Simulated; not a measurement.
Na₂S (anti-fluorite, Fm-3m) under volume change, PBEsol in a plane-wave PAW code, scaled uniformly.

```
V (Å³/atom)  E − E(relaxed) (meV/atom)  P (GPa)  gap on the k-mesh (eV)
-----------  -------------------------  -------  ----------------------
20.838                            20.3     3.42                    2.75
21.525                             8.5     2.09                    2.63
22.212                               ?        ?                       ?
22.899                             0.0     0.01                    2.43
23.585                             1.8    -0.81                    2.33
24.272                               ?        ?                       ?
24.959                            14.6    -2.11                    2.16
```

### Question
Some entries are withheld; supply them.

### Answer

- 22.212, E − E(relaxed) (meV/atom): 2.0
- 22.212, P (GPa): 0.97
- 22.212, gap on the k-mesh (eV): 2.53
- 24.272, E − E(relaxed) (meV/atom): 6.8
- 24.272, P (GPa): -1.51
- 24.272, gap on the k-mesh (eV): 2.25

### Question
What does a third-order Birch–Murnaghan fit give for V₀, B₀ and B′?

### Answer
V₀ = 22.90 Å³/atom, B₀ = 29.5 GPa, B′ = 4.3.

### Question
How does the gap respond to pressure near equilibrium?

### Answer
dE_g/d ln V ≈ -3.2 eV, so dE_g/dP = −(dE_g/d ln V)/B₀ ≈ 110 meV/GPa (for the gap sampled on this mesh).

The cell was relaxed with PBEsol under the symmetry of its start.

Potentials: the later of the program's two PAW sets.
